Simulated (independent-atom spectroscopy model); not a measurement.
Model calculation of the refractive index n = 1 − δ + i β from Henke atomic scattering factors, independent atoms; the tables cover 30 eV to 30 keV.

The intended calculation: GdInIr, density 11.888 g/cm³, photon energy 676.8 eV.

Task: This was typed. What does the program do?

```yaml
formula: GdInIr
density: 11888   # g/cm3
photon_energy: 676.8   # eV
```

Result: It runs and returns δ = 2.162e+00, β = 1.523e+00. The density was typed in kg/m³, 1000 times too large, and δ and β scale with it. The sound input gives δ = 2.162e-03 and β = 1.523e-03.
